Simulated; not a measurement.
Data:

LuAlN2:
Space group P3m1 (No. 156); a = 3.398 Å, b = 3.398 Å, c = 5.344 Å, α = 90.00°, β = 90.00°, γ = 120.00°

```json
[
 {"atom": "Lu", "site": "1b", "symmetry": "3m.", "x": "0.3333", "y": "0.6667", "z": "0.9943"},
 {"atom": "N", "site": "1b", "symmetry": "3m.", "x": "0.3333", "y": "0.6667", "z": "0.4138"},
 {"atom": "Al", "site": "1c", "symmetry": "3m.", "x": "0.6667", "y": "0.3333", "z": "0.5064"},
 {"atom": "N", "site": "1c", "symmetry": "3m.", "x": "0.6667", "y": "0.3333", "z": "0.8555"}
]
```

This is the PBEsol-relaxed structure.

Q: All from the unnamed program at the PBEsol level (PAW), unless another level is named. Estimate the gap with spin–orbit coupling.

A: 2.01 eV.

Q: Next, the band gap?

A: 2.11 eV (indirect).

Q: Next, the electron effective mass?

A: 0.24, 0.24, 0.35 mₑ (principal values).

Q: Give the conduction-band minimum.

A: at Γ.

The start of the workflow was typed in or built on a structure type; neither database checked (COD, Materials Project) lists it. Its standing as an ambient phase is unchecked. The PBEsol relaxation kept the symmetry of its start; its stability against distortions is not shown here. Spin–orbit coupling is left out wherever it is not named.

Potentials: the earlier of the program's two PAW sets. The files were generated under PBE; for other functionals the program regenerates the frozen cores, and for LDA and PBEsol the local potential too.
